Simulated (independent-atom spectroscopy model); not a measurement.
Model calculation of the refractive index n = 1 − δ + i β from Henke atomic scattering factors, independent atoms; the tables cover 30 eV to 30 keV.

The intended calculation: Nd₄CdPd, density 7.494 g/cm³, photon energy 6930.3 eV.

**Question.** The run returned δ = 2.446e-06 and β = 4.971e-07. What was wrong with the input?

**Answer.** The density was typed ten times too small, and δ and β scale with it. The sound input gives δ = 2.446e-05 and β = 4.971e-06. The typed input was:

```yaml
formula: Nd4CdPd
density: 0.7494   # g/cm3
photon_energy: 6930.3   # eV
```
